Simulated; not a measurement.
Co:
```yaml
crystal:
  lattice:
    - [2.47268, 0.00000, 0.00000]
    - [-1.23634, 2.14141, 0.00000]
    - [0.00000, 0.00000, 8.07332]
  atoms:
    - { symbol: Co, position: [0.00000, 0.00000, 0.00000] }
    - { symbol: Co, position: [0.00000, 0.00000, 0.50000] }
    - { symbol: Co, position: [0.33333, 0.66667, 0.25000] }
    - { symbol: Co, position: [0.66667, 0.33333, 0.75000] }
```

Relaxed with r²SCAN. The run started spin-polarised and ended ferromagnetic. Special points in fractions of this cell's reciprocal vectors: Γ (0.000, 0.000, 0.000); M (0.500, 0.000, 0.000); K (0.333, 0.333, 0.000); A (0.000, 0.000, 0.500); L (0.500, 0.000, 0.500); H (0.333, 0.333, 0.500).

Problem. List the band energies nearest the Fermi level at these points for plane-wave PAW r²SCAN.

Solution. In eV from the Fermi level; about four levels below and three above (degenerate sets whole), none deeper than 8.9 eV; … stands for higher levels left out; points with the same levels are listed once.

```csv
k,below,above
Γ ↑,-2.04 -2.04 -1.64 -1.64 -0.59,6.00 14.95 …
M ↑,-1.38 -1.31 -1.30 -0.09,1.08 2.05 2.77
K ↑,-1.79 -1.66 -1.66 -1.65,4.56 4.56 5.15
A ↑,-1.82 -1.82 -1.82 -1.82,9.18 9.18 …
L ↑,-1.53 -1.53 -1.36 -1.36,0.78 0.78 2.47 2.47
H ↑,-1.72 -1.72 -1.55 -1.55,4.63 4.63 5.32 5.32
Γ ↓,-0.90 -0.90 -0.85 -0.85,0.44 0.44 0.68 0.68
M ↓,-1.08 -0.87 -0.10 -0.04,0.16 0.99 1.35
K ↓,-2.14 -2.14 -1.43 -0.11 -0.11,0.82 0.82 0.83 0.83
A ↓,-0.98 -0.98 -0.98 -0.98,0.59 0.59 0.59 0.59
L ↓,-0.77 -0.77 -0.46 -0.46,1.01 1.01 1.43 1.43
H ↓,-1.73 -1.73 -0.09 -0.09,0.48 0.48 1.10 1.10
```

Space group P6_3/mmc (dhcp (α-La type)). The workflow started from a Materials Project entry (that database holds measured and hypothetical structures alike). Its sites differ from those of the usual phase in this space group: another stacking or structure type. Symmetry was held in the r²SCAN relaxation; its stability against distortions is not shown here. Magnetic state: ferromagnetic, chosen from 5 collinear starts compared on coarse meshes (ties went to the first, and starts can fall back to one state), not a proven ground state. Other orbital occupations within this spin state were not tried.

Potentials: the later of the program's two PAW sets.
